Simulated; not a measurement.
BaAg2SnSe4:
```
BaAg2SnSe4
1.0
   -3.52939     3.70626     4.15965
    3.52939    -3.70626     4.15965
    3.52939     3.70626    -4.15965
Ba Ag Sn Se
1 2 1 4
Direct
  0.00000   0.00000   0.00000
  0.32227   0.82227   0.50000
  0.67773   0.17773   0.50000
  0.50000   0.50000   0.00000
  0.52216   0.52975   0.40626
  0.12349   0.11591   0.59374
  0.47784   0.88409   0.00758
  0.87651   0.47025   0.99242
```

Relaxed with PBEsol. Special points in fractions of this cell's reciprocal vectors: Γ (0.000, 0.000, 0.000); X (0.500, 0.500, -0.500); F2 (0.430, 0.570, -0.430); Σ0 (-0.430, 0.430, 0.430); Y0 (0.448, -0.448, 0.448); U0 (0.552, 0.448, -0.448); R (0.000, 0.500, 0.000); W (0.250, 0.250, 0.250); S (0.500, 0.000, 0.000); T (0.000, 0.000, 0.500).

### Question
List the band energies nearest the Fermi level at these points for PBEsol in a plane-wave PAW code.

### Answer
In eV from the Fermi level; about four levels below and three above (degenerate sets whole), none deeper than 8.9 eV; points with the same levels are listed once.

```json
[
 {"k": "Γ", "below": "-1.99 -1.88 -1.77 -0.03", "above": "1.64 1.99 3.22"},
 {"k": "X", "below": "-3.09 -2.89 -1.89 -1.89", "above": "0.03 0.11 1.51"},
 {"k": "F2", "below": "-2.82 -1.95 -1.88 -0.16", "above": "0.25 1.58 1.71"},
 {"k": "Y0", "below": "-2.86 -1.93 -1.87 -0.10", "above": "0.16 1.51 1.97"},
 {"k": "R", "below": "-2.24 -1.98 -1.54 -1.35", "above": "0.81 1.16 2.10"},
 {"k": "W", "below": "-2.38 -2.27 -2.21 -1.76", "above": "0.48 1.52 1.94"},
 {"k": "S", "below": "-2.53 -2.15 -2.04 -1.00", "above": "0.60 1.72 1.75"},
 {"k": "T", "below": "-2.36 -2.29 -2.23 -1.48", "above": "0.67 1.28 1.99"}
]
```

Space group I222. The first step of the workflow began from a Materials Project structure, measured or hypothetical; the Crystallography Open Database files this formula in space group No. 23, but the cells were not matched. Its standing as an ambient phase is unchecked. Symmetry was held in the PBEsol relaxation; whether a distortion lowers the energy is not shown. No spin polarisation was allowed. The Fermi level of a semimetal is unsure by some 0.05 eV on such meshes. Scalar-relativistic: spin–orbit coupling is off unless named, which matters more the heavier the elements.

Potentials: the later of the program's two PAW sets.
